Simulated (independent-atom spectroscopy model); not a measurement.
# Rb₂IrF₆: X-ray fluorescence

Material: Rb₂IrF₆, density 5.352 g/cm³ (from a cell in the Crystallography Open Database). Simulated primary fluorescence of a thick homogeneous sample (Sherman equation, xraylib cascade cross sections); no secondary enhancement or detector response. Only a fixed set of main lines is modelled (Kα, Kβ; from Sc Lℓ, Lη, Lα, Lβ1-4,6,15, Lγ1-3; from Gd Mα and Mβ, which are rough), and Siegbahn partners within 80 eV are merged at their weighted mean. Lines under 1 keV or 0.3 % are left out.

Input settings:

```yaml
task: "xrf"
elements: ["Rb", "Ir", "F"]
counts: [2, 1, 6]
density: 5.352   # g/cm^3
photon_energy: 12.0   # keV
incidence_angle: 90   # deg
take_off_angle: 30   # deg
```

Conditions: 12 keV photons, incidence 90°, take-off 30° from the surface.

```csv
energy (keV),assignment,relative intensity,depth (μm)
1.979,"Ir Mα1,2",0.79,0.48
8.041,Ir Lℓ,3.8,5.9
9.167,"Ir Lα1,2",100.0,7.5
10.525,Ir Lβ6,1.5,9.4
10.919,"Ir Lβ2,15",24.2,9.9
```

The depth is the 1/e sampling depth of each line in this geometry.

No peak is listed for Rb, F: its lines are not excited, lie outside the range or fall under the cut.
